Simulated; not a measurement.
**PaMnGe (BaPtSb-type structure)**

Computed with an electronic-structure code (plane waves, PAW, 420 eV cutoff): PBE, scalar-relativistic, collinear spin, 10×10×10 k-mesh, Gaussian smearing of 0.05 eV; PAW files: the program's generated set soft_2.

```cif
data_structure
_symmetry_space_group_name_H-M 'P 1'
_symmetry_Int_Tables_number 1
_cell_length_a 4.3283
_cell_length_b 4.3283
_cell_length_c 3.4545
_cell_angle_alpha 90.000
_cell_angle_beta 90.000
_cell_angle_gamma 120.000
_cell_volume 56.05
loop_
_atom_site_label
_atom_site_type_symbol
_atom_site_fract_x
_atom_site_fract_y
_atom_site_fract_z
_atom_site_occupancy
Pa1 Pa 0.00000 0.00000 0.00000 1
Mn1 Mn 0.66667 0.33333 0.50000 1
Ge1 Ge 0.33333 0.66667 0.50000 1
```

The cell came from substitution into a structure type; whether the compound takes it is for experiment to say.

Magnetic state: ferrimagnetic, site spin moments Pa -0.46; Mn 2.21 μB.

The geometry was relaxed with PBE and stays fixed; the gap of the first row includes a band path, the others are on their meshes. A negative pressure means that the level wants a smaller cell.

```csv
level,k-mesh,gap (eV),P (GPa),largest spin moment (μB),f electrons (Löwdin)
PBE,10×10×10,metal,0.0,2.21,1.74
```

Q: Give the gap, the largest spin moment and the pressure for PBEsol (10×10×10).

A: Gap zero (metallic), pressure -5.7 GPa, largest spin moment 2.13 μB.

**Reading the ladder.**

To first order a pressure P at this geometry moves the equilibrium volume by ΔV/V ≈ P/B0, with B0 = 106 GPa from PBE's equation of state: PBEsol −5.68/106.3 = −5.3 %, about 17.7 Å³/atom (from 18.68). These are estimates, not relaxations.

No row holds spin–orbit coupling, which matters for elements this heavy.

The run wasn't fully tested for a lower electronic state.

Pressures are a third of the stress tensor's trace.

Cost: 7 of the runs behind this (inputs of 3 atoms) took 56 s to 2.9 min of wall time each (median 2.3 min), on 2 threads of Arm Neoverse N1. Among them: PBEsol single point, 56 s; PBE fixed-volume relaxation (5 runs), 2 to 2.9 min each. Launch command: `dft run input.yaml --threads 2 --pin off --max-ram 3072MiB --backend cpu --events-out ev --progress --plain --runs-dir out`. Each time covers all that its run computed. The hosts were shared, so the times are rough. The program was a development build.
